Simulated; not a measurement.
Property card for two-dimensional BrGe

BrGe:
```
CELL_PARAMETERS angstrom
      4.10975     0.00000     0.00000
     -2.05487     3.55915     0.00000
      0.00000     0.00000    37.00000
ATOMIC_POSITIONS crystal
  Ge 0.33333 0.66667 0.49056
  Ge 0.66667 0.33333 0.50944
  Br 0.33333 0.66667 0.42799
  Br 0.66667 0.33333 0.57201
```
Free-standing layer in the xy plane with vacuum along z and no interaction between images.

Method: plane-wave PAW r²SCAN+D4. Lattice and atoms are relaxed at this level; other levels are named.

Structure:

| Item | Result |
|---|---|
| In-plane lattice | a = 4.110 Å |
| Distance between the outermost nuclei | 5.33 Å |

Electronic structure:

| Item | Result |
|---|---|
| Band gap | 0.40 eV (direct) |
| Valence-band maximum | at Γ |
| Conduction-band minimum | at Γ |
| Ionisation potential (Kohn–Sham) | 5.86 eV |
| Electron affinity (Kohn–Sham) | 5.46 eV |
| Electron effective mass, in the valley at Γ | 0.030 mₑ |
| Hole effective mass, in the valley at Γ | band 1: 0.78 mₑ; band 2: 0.032 mₑ |
| Electron effective mass with spin–orbit coupling, in the valley at Γ | 0.027 mₑ |
| Hole effective mass with spin–orbit coupling, in the valley at Γ | 0.044 mₑ |
| Gap with spin–orbit coupling | 0.27 eV |
| HSE06 gap on the r²SCAN+D4 cell | 0.87 eV |
| HSE06 ionisation potential | 6.16 eV |

Charges:

| Quantity | Result |
|---|---|
| Bader charges | Ge +0.43, Br -0.43 e |

Space group P-3m1 (capped honeycomb (chair)-type). The layer was typed in or built on a layer type; whether it exists free-standing was not checked. The r²SCAN+D4 relaxation kept the symmetry of its start; its stability against distortions is not shown here. Spin–orbit coupling is left out wherever it is not named.

Potentials: the later of the program's two PAW sets.
